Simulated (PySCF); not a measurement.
# C2H10AlP (SMILES P.[CH3][AlH][CH3]): properties at several levels of theory

**Molecular properties.** Dipole moment: 3.73 D (CAM-B3LYP/def2-TZVP, PySCF) [1]. Dipole moment: 3.55 D (PBE/def2-TZVP, PySCF) [1]. Highest occupied level: -8.58 eV (CAM-B3LYP/def2-TZVP, PySCF) [1]. Highest occupied level: -5.97 eV (PBE/def2-TZVP, PySCF) [1]. Mean static polarisability: 81.4 bohr³ (CAM-B3LYP/def2-TZVP, PySCF) [1]. Mean static polarisability: 86.5 bohr³ (PBE/def2-TZVP, PySCF) [1]. Orbital gap: 9.45 eV (CAM-B3LYP/def2-TZVP, PySCF) [1]. Orbital gap: 4.88 eV (PBE/def2-TZVP, PySCF) [1].

[1] gas phase, geometry B3LYP-D3(BJ)/def2-SVP.

Each value carries the errors of the level beside it; levels differ from row to row.
